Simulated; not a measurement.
An input:

Input:
```yaml
crystal:
  lattice:
    - [3.9681287476, -2.1482555482, 0.0]
    - [3.9681287476, 2.1482555482, 0.0]
    - [0.0, 0.0, 8.3307313357]
  atoms:
    - { symbol: Cl, position: [0.386339201, 0.613660799, 0.1065417527] }
    - { symbol: Cl, position: [0.613660799, 0.386339201, 0.8934582473] }
    - { symbol: Cl, position: [0.113660799, 0.886339201, 0.6065417527] }
    - { symbol: Cl, position: [0.886339201, 0.113660799, 0.3934582473] }
kpoints:
  mp_grid: { grid: [7, 7, 4] }
basis: { xc_grid: 2 }
hamiltonian:
  xc: pbe
  pseudopotentials: { kind: paw }
scf:
  occupations: { method: gaussian, width: 0.01 }
relax:
  f_tol: 0.01
  max_steps: 60
  cell: { stress_tol: 0.004 }
output: { eigenvalues: true }
```

How many symmetry operations and irreducible k-points will the run report?

8 operations, 48 of 196 k-points.

With a cutoff of 420 eV, how many plane waves at Γ?

2777.

It took about 50 core-seconds (a rough figure) on shared server cores.

Space group Cmce (molecular I2 type). Symmetry was held in the PBE relaxation. The substance is a gas or liquid at ambient conditions; this is its low-temperature solid. A crystal of weakly bound molecules computed without a dispersion correction: the cell and the soft elastic constants depend strongly on that.

Potentials: the later of the program's two PAW sets.

The program is a plane-wave DFT code.
